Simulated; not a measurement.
Data:

Rb2PtCl6:
```yaml
crystal:
  lattice:
    - [0.00000, 5.07402, 5.07402]
    - [5.07402, 0.00000, 5.07402]
    - [5.07402, 5.07402, 0.00000]
  atoms:
    - { symbol: Rb, position: [0.25000, 0.25000, 0.25000] }
    - { symbol: Rb, position: [0.75000, 0.75000, 0.75000] }
    - { symbol: Pt, position: [0.00000, 0.00000, 0.00000] }
    - { symbol: Cl, position: [0.77119, 0.22881, 0.77119] }
    - { symbol: Cl, position: [0.22881, 0.77119, 0.22881] }
    - { symbol: Cl, position: [0.77119, 0.22881, 0.22881] }
    - { symbol: Cl, position: [0.22881, 0.77119, 0.77119] }
    - { symbol: Cl, position: [0.77119, 0.77119, 0.22881] }
    - { symbol: Cl, position: [0.22881, 0.22881, 0.77119] }
```

This is the HSE06-relaxed structure.

Task: All from DFT-HSE06 with PAW potentials, unless another level is named. Estimate the band gap.

Result: 3.44 eV (direct).

Task: Predict the valence-band maximum.

Result: at X.

Space group Fm-3m. The first step of the workflow began from a Materials Project structure, measured or hypothetical; the Crystallography Open Database files this formula in space group No. 225, but the cells were not matched. Its standing as an ambient phase is unchecked. Symmetry was held in the HSE06 relaxation; whether a distortion lowers the energy is not shown. The run is not spin-polarised. The hybrid was solved on a coarse mesh, the path and, where they were found, the r²SCAN edge points; its band edges are the extreme levels among these. Scalar-relativistic: spin–orbit coupling is off unless named, which matters more the heavier the elements.

Potentials: the later of the program's two PAW sets.
